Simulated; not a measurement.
A starting guess for IrRhN₂:

```yaml
crystal:
  lattice:
    - [1.43128, 0.82635, 6.01930]
    - [-1.43128, 0.82635, 6.01930]
    - [0.00000, -1.65270, 6.01930]
  atoms:
    - { symbol: Ir, position: [0.50000, 0.50000, 0.50000] }
    - { symbol: Rh, position: [0.00000, 0.00000, 0.00000] }
    - { symbol: N, position: [0.88776, 0.88776, 0.88776] }
    - { symbol: N, position: [0.11224, 0.11224, 0.11224] }
```

Spin-polarised; directions of the starting spins, atom by atom: ↑ ↑ 0 0.

Question: What pressure and largest force component does PBEsol in a plane-wave PAW code find here?

Answer: 33.7 GPa and 4.46 eV/Å.

Question: Cell and atoms are relaxed under the start's symmetry. What changes?

Answer: The volume grows by 3.9 % and the energy changes by -235 meV/atom; space group R-3m. Structure at the end of this first relaxation, on a coarse k-mesh:
```yaml
crystal:
  lattice:
    - [1.42747, 0.82415, 6.28883]
    - [-1.42747, 0.82415, 6.28883]
    - [0.00000, -1.64830, 6.28883]
  atoms:
    - { symbol: Ir, position: [0.50000, 0.50000, 0.50000] }
    - { symbol: Rh, position: [0.00000, 0.00000, 0.00000] }
    - { symbol: N, position: [0.89850, 0.89850, 0.89850] }
    - { symbol: N, position: [0.10150, 0.10150, 0.10150] }
```

The start of the workflow was typed in or built on a structure type; neither database checked (COD, Materials Project) lists it. Whether it is the stable phase at ambient conditions was not checked. The cell was relaxed with PBEsol under the symmetry of its start; whether a distortion lowers the energy is not shown. The workflow began spin-polarised and lost its moments. Its formation energy is positive at this level, so the cell may be metastable or incomplete. Scalar-relativistic: spin–orbit coupling is off unless named, which matters more the heavier the elements.

Potentials: the earlier of the program's two PAW sets. The files were generated under PBE; for other functionals the program regenerates the frozen cores, and for LDA and PBEsol the local potential too.
